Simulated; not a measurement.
Values for one crystal, relaxed and computed with an electronic-structure code at the PBEsol level (PAW); other levels are named.

- Volume per atom: 21.77 Å³
- Electronic character: metallic (no gap)
- Mechanical stability: unstable (C has a negative eigenvalue)
- Elastic constants (relaxed ions, GPa): C11 = 204, C12 = 51.6, C44 = -21.2
- Bulk modulus (Birch–Murnaghan fit): 103 GPa
- Highest zone-centre frequency: 156 cm⁻¹
- Pressure derivative B′: 4.5

Problem. Which of these materials gives this?
(A) NbAg, rock salt
(B) ZrAg, rock salt
(C) ZrTa, L1₀ or tetragonal B2
(D) MoW, rock salt

Solution. B, ZrAg, rock salt

Space group Fm-3m (rock salt). The start of the workflow was typed in or built on a structure type; neither database checked (COD, Materials Project) lists it. COD files the formula under space group No. 129, so this cell is another polymorph or a model. Its standing as an ambient phase is unchecked. The PBEsol relaxation kept the symmetry of its start. The run is not spin-polarised. Its formation energy is positive at this level, so the cell may be metastable or incomplete. As this level gives no gap, shear constants depend on the k-mesh and smearing (Fermi–Dirac, 0.1 eV here). As this level gives no gap, phonon frequencies hold no LO–TO term and depend on the k-mesh and smearing (Fermi–Dirac, 0.1 eV here). Spin–orbit coupling is left out wherever it is not named.

Potentials: the earlier of the program's two PAW sets. The files were generated under PBE; for other functionals the program regenerates the frozen cores, and for LDA and PBEsol the local potential too.
